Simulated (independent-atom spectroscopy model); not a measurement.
## X-ray reflectivity of ZrN / GaN

Simulated: specular X-ray reflectivity by Parratt recursion with Névot-Croce roughness and Henke factors; no beam divergence or background; θ is the grazing angle of incidence, not 2θ. Photon energy 8047.8 eV; layers from the top.

```
layer  density (g/cm³)  thickness (nm)  roughness of its top (nm)
  ZrN             6.26             1.8                       0.15
  GaN             6.15       substrate                        0.6
```

| θ (°) | log₁₀ R |
| --- | --- |
| 0.1 | -0.01 |
| 0.15 | -0.02 |
| 0.2 | -0.02 |
| 0.25 | -0.03 |
| 0.3 | -0.05 |
| 0.35 | -0.50 |
| 0.4 | -1.06 |
| 0.45 | -1.40 |
| 0.5 | -1.66 |
| 0.55 | -1.87 |
| 0.6 | -2.05 |
| 0.65 | -2.22 |
| 0.7 | -2.36 |
| 0.75 | -2.49 |
| 0.8 | -2.61 |
| 0.85 | -2.73 |
| 0.9 | -2.83 |
| 0.95 | -2.93 |
| 1 | -3.02 |
| 1.05 | -3.11 |
| 1.1 | -3.20 |
| 1.15 | -3.28 |
| 1.2 | -3.36 |
| 1.25 | -3.43 |
| 1.3 | -3.50 |
| 1.35 | -3.57 |
| 1.4 | -3.64 |
| 1.45 | -3.71 |
| 1.5 | -3.77 |
| 1.55 | -3.83 |
| 1.6 | -3.89 |
| 1.65 | -3.95 |
| 1.7 | -4.01 |
| 1.75 | -4.07 |
| 1.8 | -4.12 |
| 1.85 | -4.18 |
| 1.9 | -4.23 |
| 1.95 | -4.28 |
| 2 | -4.33 |
| 2.05 | -4.38 |
| 2.1 | -4.43 |
| 2.15 | -4.47 |
| 2.2 | -4.52 |
| 2.25 | -4.56 |
| 2.3 | -4.61 |
| 2.35 | -4.65 |
| 2.4 | -4.69 |
| 2.45 | -4.73 |
| 2.5 | -4.77 |
| 2.55 | -4.81 |

The reflectivity stays below one half from 0.35° on. Away from its ends the grid shows no minima deeper than 0.02 in log₁₀ R, and log₁₀ R is -4.8 at 2.55°.
